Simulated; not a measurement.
# fluorite-structured RaI₂

Method: PBE, scalar-relativistic; no spin polarisation; PAW, 600 eV, Γ-centred 8×8×8 mesh, 0.05 eV Gaussian smearing; PAW files: the program's generated set soft_2.

```
Ra I
1.0
     0.00000    4.25908    4.25908
     4.25908    0.00000    4.25908
     4.25908    4.25908    0.00000
Ra I
1 2
Cartesian
  0.0000 0.0000 0.0000
  2.1295 2.1295 2.1295
  6.3886 6.3886 6.3886
```

This is a trial structure made by placing the elements on a prototype's sites, so it needn't be the stable form.

The cell is relaxed to zero pressure at this level.

The cell has space group Fm-3m (read at 0.01 Å). In it the stress is 0.00, 0.00, 0.00, 0.00, 0.00, 0.00 GPa and the largest force component 0.000 eV/Å. Each change below starts from this cell, without further relaxation. Stress is in GPa, positive in compression, in the order xx, yy, zz, yz, xz, xy; energies are counted from the cell above.

**Question.** One atom was moved along a Cartesian axis, and these forces appeared. Which atom, and about how far?
| atom | Fx (eV/Å) | Fy | Fz |
| --- | --- | --- | --- |
| Ra1 | 0.000 | 0.000 | 0.171 |
| I2 | 0.000 | 0.000 | -0.322 |
| I3 | 0.000 | 0.000 | 0.151 |

**Answer.** Atom 2 (I) is moved by 0.20 Å along z; the energy changes by 31.9 meV per cell.

**Question.** What happens when atom 2 (I) is moved by 0.02 Å along x?

**Answer.** The energy changes by 0.3 meV per cell, and the force on it along the shift is -0.0316 eV/Å (−F/u = 1.58 eV/Å²). Stress: 0.00, 0.00, 0.00, -0.04, 0.00, 0.00.
```
atom  Fx (eV/Å)     Fy     Fz
 Ra1      0.017  0.000  0.000
  I2     -0.032  0.000  0.000
  I3      0.015  0.000  0.000
```

**Question.** A single strain component, atoms carried along, gave the stress 0.01, 0.02, 0.01, 0.00, 0.17, 0.00. Which component, and about how large?

**Answer.** An engineering strain of -2 % in xz; the energy changes by 1.6 meV per cell.

No spin–orbit coupling, a notable omission for heavy elements.

Timing: 4 timed runs behind this (PBE single point; inputs of 3 atoms) took 56 to 79 s of wall time each, on 2 threads (processor not recorded). The program was a development build.
